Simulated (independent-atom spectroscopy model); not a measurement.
# X-ray reflectivity of Al₂O₃ / Cr / Ta / Si

Model calculation of the specular X-ray reflectivity by Parratt recursion with Névot-Croce roughness and Henke factors; no beam divergence or background; θ is the grazing angle of incidence, not 2θ. Photon energy 8047.8 eV; layers from the top.

```tsv
layer	density (g/cm³)	thickness (nm)	roughness of its top (nm)
Al₂O₃	3.77	13.2	0.47
Cr	6.32	29.5	0.44
Ta	15.34	2.12	0.15
Si	2.33	substrate	0.14
```

| θ (°) | log₁₀ R |
| --- | --- |
| 0.07 | 0.00 |
| 0.09 | 0.00 |
| 0.11 | 0.00 |
| 0.13 | -0.01 |
| 0.15 | -0.01 |
| 0.17 | -0.01 |
| 0.19 | -0.01 |
| 0.21 | -0.01 |
| 0.23 | -0.02 |
| 0.25 | -0.02 |
| 0.27 | -0.03 |
| 0.29 | -0.06 |
| 0.31 | -0.13 |
| 0.33 | -0.41 |
| 0.35 | -1.16 |
| 0.37 | -1.43 |
| 0.39 | -1.06 |
| 0.41 | -0.88 |
| 0.43 | -1.41 |
| 0.45 | -1.52 |
| 0.47 | -1.06 |
| 0.49 | -1.22 |
| 0.51 | -2.19 |
| 0.53 | -2.06 |
| 0.55 | -1.57 |
| 0.57 | -1.72 |
| 0.59 | -2.00 |
| 0.61 | -1.75 |
| 0.63 | -1.68 |
| 0.65 | -2.04 |
| 0.67 | -2.54 |
| 0.69 | -1.85 |
| 0.71 | -1.60 |
| 0.73 | -1.71 |
| 0.75 | -2.23 |
| 0.77 | -2.65 |
| 0.79 | -2.02 |
| 0.81 | -1.84 |
| 0.83 | -1.98 |
| 0.85 | -2.29 |

The reflectivity stays below one half from 0.33° on. Away from its ends the grid shows 6 minima deeper than 0.02 in log₁₀ R, and log₁₀ R is -2.3 at 0.85°.
